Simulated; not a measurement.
Structures of TeI$_{2}$: which is lowest?

Plane-wave DFT with scalar-relativistic PAW potentials, cutoff 420 eV, Γ-centred meshes chosen by cell and gap, Gaussian smearing with energies taken to zero width. Every cell was relaxed (cell and atoms) in a run of its own, within the symmetry of its start. Functional: PBE.

Relaxed structures (starts from databases or built by putting these elements on another compound's sites):
A. P6_3/mmc, 6 atoms in the computed cell, a = 3.994 Å, c = 15.274 Å; sites (symmetry × multiplicity) Te -6m2 × 2, I 3m. × 4; start: built
B. P6/mmm, 3 atoms in the computed cell, a = 5.649 Å, c = 3.708 Å; sites (symmetry × multiplicity) Te 6/mmm × 1, I -6m2 × 2; start: built

Question: Rank them by energy. Could pressure change the order?

Answer:
| structure | group | E − E(lowest) (meV/atom) | V (Å³/atom) | gap on mesh (eV) |
| --- | --- | --- | --- | --- |
| A | P6_3/mmc | 0.0 | 35.17 | 0.00 |
| B | P6/mmm | 317 | 34.17 | 0.00 |

A is lowest, 317 meV/atom under B. The two lowest differ in volume by under 3 %, too little for a first-order estimate of what pressure does to that pair (other pairs aren't weighed here); with rigid cells even 3 % in favour of the higher one would need about 48 GPa. Other structures may lie lower than all of these, and vibrations aren't counted.

Spin-orbit coupling is left out, which matters for the bands of heavy elements.

Run times: of two timed runs behind this (PBE cell relaxation; inputs of 3 to 6 atoms), the shorter took 45 s of wall time and the longer 2.3 min, on one thread of Intel Xeon Platinum 8375C (Ice Lake). Launch command: `dft run input.yaml --threads 1 --pin off --max-ram 2560MiB --backend cpu --events-out ev --progress --plain --runs-dir out`. The hosts were shared, so the times are rough. The program was a development build.
